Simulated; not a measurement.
Level of theory: DFT PBE, scalar-relativistic, plane waves, PAW.

Plane waves to 420 eV, a k mesh through Γ of 9×9×4 on the computed 6-atom cell and Gaussian smearing (0.10 eV); no spin polarisation.

Structure with the computed forces (eV/Å) in the last three columns:

```xyz
6
Lattice="5.4980 0.0000 0.0000 -2.7490 4.7614 0.0000 0.0000 0.0000 8.9752" Properties=species:S:1:pos:R:3:forces:R:3 pbc="T T T" pressure_GPa=-2.32
Sr    0.0000    0.0000    6.7314    0.0000    0.0000    0.0000
Sr    0.0000    0.0000    2.2438    0.0000    0.0000    0.0000
Sc    0.0000    3.1743    8.5172    0.0000    0.0000    0.4520
Sc    2.7490    1.5871    4.0295    0.0000    0.0000    0.4520
Sc    0.0000    3.1743    4.9457    0.0000    0.0000   -0.4520
Sc    2.7490    1.5871    0.4581    0.0000    0.0000   -0.4520
```

Stress tensor (GPa, compression positive):

```
-1.51  0.00  0.00
 0.00 -1.51  0.00
 0.00  0.00 -3.95
```

The PBE single point behind this (6 atoms in its input) took 19 s of wall time on one thread (processor not recorded). The program was a development build.
